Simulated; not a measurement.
TiS2 (CdI2 type)

Space group P-3m1 (No. 164); a = b = 3.4104 Å, c = 5.7418 Å, α = β = 90.00°, γ = 120.00°

```tsv
atom	site	symmetry	x	y	z
Ti	1a	-3m.	0.0000	0.0000	0.0000
S	2d	3m.	0.3333	0.6667	0.2449
```

Two coordinates are scanned: the volume, and the ratio of the stretch along z (the conventional c axis) to the stretch across it. Atoms keep their fractional coordinates.

Computed with r2SCAN+rVV10 (plane waves to 500 eV, PAW, scalar-relativistic). k mesh 16×16×8 (Γ-centred), Fermi-Dirac smearing 0.05 eV. Energies are smeared free energies. As the atoms are clamped, bonds stretch with the cell, which overstates energies and stresses. As the smearing reaches across the gap at some points, the response to shear is sensitive to the k mesh, so small differences along c/a are uncertain. The PAW data are the program's earlier set. TiS2 is run without spin polarisation. TiS2 was relaxed with its symmetry unable to fall. ΔE is measured from the relaxed starting cell.

```json
[
 {"ΔE (eV/atom)": "(c/a)/(c/a)₀ = 0.920", "V/V₀ = 0.920": "0.066", "V/V₀ = 0.947": "?", "V/V₀ = 0.973": "0.028", "V/V₀ = 1.000": "0.025", "V/V₀ = 1.027": "0.030", "V/V₀ = 1.053": "?", "V/V₀ = 1.080": "0.064"},
 {"ΔE (eV/atom)": "(c/a)/(c/a)₀ = 0.947", "V/V₀ = 0.920": "0.054", "V/V₀ = 0.947": "0.029", "V/V₀ = 0.973": "0.015", "V/V₀ = 1.000": "0.011", "V/V₀ = 1.027": "0.016", "V/V₀ = 1.053": "0.029", "V/V₀ = 1.080": "0.049"},
 {"ΔE (eV/atom)": "(c/a)/(c/a)₀ = 0.973", "V/V₀ = 0.920": "0.048", "V/V₀ = 0.947": "?", "V/V₀ = 0.973": "0.007", "V/V₀ = 1.000": "0.003", "V/V₀ = 1.027": "0.007", "V/V₀ = 1.053": "0.020", "V/V₀ = 1.080": "0.039"},
 {"ΔE (eV/atom)": "(c/a)/(c/a)₀ = 1.000", "V/V₀ = 0.920": "0.046", "V/V₀ = 0.947": "0.020", "V/V₀ = 0.973": "0.005", "V/V₀ = 1.000": "0.000", "V/V₀ = 1.027": "0.004", "V/V₀ = 1.053": "0.016", "V/V₀ = 1.080": "0.036"},
 {"ΔE (eV/atom)": "(c/a)/(c/a)₀ = 1.027", "V/V₀ = 0.920": "0.050", "V/V₀ = 0.947": "?", "V/V₀ = 0.973": "0.008", "V/V₀ = 1.000": "0.003", "V/V₀ = 1.027": "0.007", "V/V₀ = 1.053": "0.019", "V/V₀ = 1.080": "0.037"},
 {"ΔE (eV/atom)": "(c/a)/(c/a)₀ = 1.053", "V/V₀ = 0.920": "0.058", "V/V₀ = 0.947": "0.031", "V/V₀ = 0.973": "0.016", "V/V₀ = 1.000": "0.010", "V/V₀ = 1.027": "0.014", "V/V₀ = 1.053": "0.026", "V/V₀ = 1.080": "?"},
 {"ΔE (eV/atom)": "(c/a)/(c/a)₀ = 1.080", "V/V₀ = 0.920": "?", "V/V₀ = 0.947": "?", "V/V₀ = 0.973": "0.029", "V/V₀ = 1.000": "?", "V/V₀ = 1.027": "0.027", "V/V₀ = 1.053": "0.039", "V/V₀ = 1.080": "0.057"}
]
```

Problem. What belongs in the gaps?

Solution. 
- (c/a)/(c/a)₀ = 0.920, V/V₀ = 0.947: 0.041
- (c/a)/(c/a)₀ = 0.920, V/V₀ = 1.053: 0.044
- (c/a)/(c/a)₀ = 0.973, V/V₀ = 0.947: 0.022
- (c/a)/(c/a)₀ = 1.027, V/V₀ = 0.947: 0.023
- (c/a)/(c/a)₀ = 1.053, V/V₀ = 1.080: 0.045
- (c/a)/(c/a)₀ = 1.080, V/V₀ = 0.920: 0.072
- (c/a)/(c/a)₀ = 1.080, V/V₀ = 0.947: 0.044
- (c/a)/(c/a)₀ = 1.080, V/V₀ = 1.000: 0.023

(A scan under strain: stresses follow from slopes of the energy per volume, elastic moduli from its curvatures.)
